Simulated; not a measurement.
# A decomposition energy, worked out: Ge8Mo3W

Method: DFT PBE, scalar-relativistic, plane waves, PAW. Settings: cutoff 420 eV, Γ-centred meshes spaced at most about 0.3 Å⁻¹, and about 0.25 Å⁻¹ or finer for metals (2π included), Gaussian smearing. No spin polarisation.

Energies over the elements count from the elements' standard structures at the same level, with no fitted energy shifts.

Temperature and zero-point effects are left out. Spin–orbit coupling, which can matter for W, is left out.

A trial structure of Ge8Mo3W (reached from: Mo/W ordered on a cell of Ge2W; relaxed: space group P4/mmm (No. 123), a = 4.721 Å, c = 8.287 Å) has a formation energy of -0.088 eV/atom. At its composition the lowest mixture among the elements and 6 reference phases computed alike (others may be missing) consists of these:

| phase | source | ΔE_f (eV/atom) |
| --- | --- | --- |
| Ge (solid) | element | -0.003 |
| W (solid) | element | 0.000 |
| Ge2Mo (Pnma) | Materials Project | -0.162 |

The lowest database cell of Ge (-0.003) lies slightly below the reference, hence the non-zero entry.

Problem. Write the balanced decomposition and find its energy per atom, per formula unit and per mole of formula units.

Solution. Balancing Ge, Mo and W gives Ge8Mo3W → 2 Ge + W + 3 Ge2Mo. The left side holds 12 atoms, and the products take 2/12 (Ge), 1/12 (W) and 9/12 (Ge2Mo) of them. The mixture therefore lies at 2/12 × (-0.003) + 1/12 × (0.000) + 9/12 × (-0.162) = -0.122 eV/atom. The reaction energy is -0.122 − (-0.088) = -0.034 eV/atom. Times 12 atoms that is -0.408 eV per Ge8Mo3W, and times 96.485 it is -39 kJ per mole of Ge8Mo3W. Decomposition is downhill, so the trial structure is unstable against this mixture.
